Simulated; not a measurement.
Si3N4 in space group Fd-3m (No. 227; Si on 16c, Si on 8b, N on 32e) under volume change, DFT-PBEsol with PAW potentials, shape and atoms relaxed at each volume.

```tsv
V (Å³/atom)	E − E(relaxed) (meV/atom)	P (GPa)	gap on the k-mesh (eV)
7.544	75.8	35.27	3.66
7.793	31.9	21.67	3.53
8.042	7.6	10.00	3.41
8.291	0.0	0.00	3.29
8.539	…	…	…
8.788	26.0	-15.92	3.07
9.037	…	…	…
```

**Question.** Complete the blanks.

**Answer.** 
- 9.037, E − E(relaxed) (meV/atom): 55.7
- 9.037, P (GPa): -22.19
- 9.037, gap on the k-mesh (eV): 2.96
- 8.539, E − E(relaxed) (meV/atom): 6.8
- 8.539, P (GPa): -8.58
- 8.539, gap on the k-mesh (eV): 3.17

**Question.** What does a third-order Birch–Murnaghan fit give for V₀, B₀ and B′?

**Answer.** V₀ = 8.29 Å³/atom, B₀ = 308 GPa, B′ = 4.1.

**Question.** How does the gap respond to pressure near equilibrium?

**Answer.** dE_g/d ln V ≈ -3.9 eV, so dE_g/dP = −(dE_g/d ln V)/B₀ ≈ 13 meV/GPa (for the gap sampled on this mesh).

The PBEsol relaxation kept the symmetry of its start; phonons on a q-mesh show no instability.

Potentials: the earlier of the program's two PAW sets. The files were generated under PBE; for other functionals the program regenerates the frozen cores, and for LDA and PBEsol the local potential too.
